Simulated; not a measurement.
Total density of states per atom from the unnamed program at the PBEsol level (PAW), in 0.25 eV bins, energy from the Fermi level:

```csv
E (eV),states/eV/atom
-7.85,0.35
-7.60,0.30
-7.35,0.28
-7.10,0.30
-6.85,0.30
-6.60,0.28
-6.35,0.24
-6.10,0.27
-5.85,0.29
-5.60,0.33
-5.35,0.35
-5.10,0.35
-4.85,0.33
-4.60,0.32
-4.35,0.31
-4.10,0.31
-3.85,0.37
-3.60,0.44
-3.35,0.43
-3.10,0.40
-2.85,0.37
-2.60,0.36
-2.35,0.42
-2.10,0.42
-1.85,0.40
-1.60,0.42
-1.35,0.42
-1.10,0.42
-0.85,0.42
-0.60,0.43
-0.35,0.44
-0.10,0.44
0.15,0.46
0.40,0.46
0.65,0.47
0.90,0.48
1.15,0.47
1.40,0.48
1.65,0.51
1.90,0.53
2.15,0.52
2.40,0.53
2.65,0.58
2.90,0.62
3.15,0.60
3.40,0.57
3.65,0.56
3.90,0.55
4.15,0.52
4.40,0.52
4.65,0.49
```

Problem. Pick the material that matches.
(A) Si3N4, I-43d (N on 16c, Si on 12b)
(B) SiRu, P2_13 (Si on 4a, Ru on 4a)
(C) SnGe, P-6m2 (Sn on 1a, Ge on 1f)
(D) SiGe, R-3m (Ge on 3a, Si on 3b)

Solution. D, SiGe, R-3m (Ge on 3a, Si on 3b). Within 0.5 eV of the Fermi level: Si 3p 39 %, Ge 4p 36 %, Si 3s 11 %, Ge 4s 8 %, outside the projected shells 6 %. Projections are on Löwdin-orthogonalised atomic valence shells; empty p or d shells of many metals are not among them.

The start of the workflow was typed in or built on a structure type; neither database checked (COD, Materials Project) lists it. Whether it is the stable phase at ambient conditions was not checked. The PBEsol relaxation kept the symmetry of its start. At this level the phase is mechanically unstable. Its formation energy is positive at this level, so the cell may be metastable or incomplete. Spin–orbit coupling is left out wherever it is not named.

Potentials: the earlier of the program's two PAW sets. The files were generated under PBE; for other functionals the program regenerates the frozen cores, and for LDA and PBEsol the local potential too.
